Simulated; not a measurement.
TlI (CsCl type, Pm-3m), a = b = c = 4.2454 Å, α = β = γ = 90.00°.

Relaxed with r²SCAN+D4.

Decompose the optical modes at the zone centre into irreducible representations, and say which are infrared and Raman allowed.

Point group m-3m: Γ_opt = T1u. Infrared: T1u. Raman: none.

Assign frequencies (DFPT, r²SCAN+D4 in a plane-wave PAW code; without the LO–TO term).

T1u 25 cm⁻¹.

The first step of the workflow began from a Materials Project structure, measured or hypothetical; the Crystallography Open Database files this formula in space group No. 221, but the cells were not matched. Its standing as an ambient phase is unchecked. The r²SCAN+D4 relaxation kept the symmetry of its start; phonons on a q-mesh show no instability. Spin–orbit coupling is left out wherever it is not named.

Potentials: the later of the program's two PAW sets.
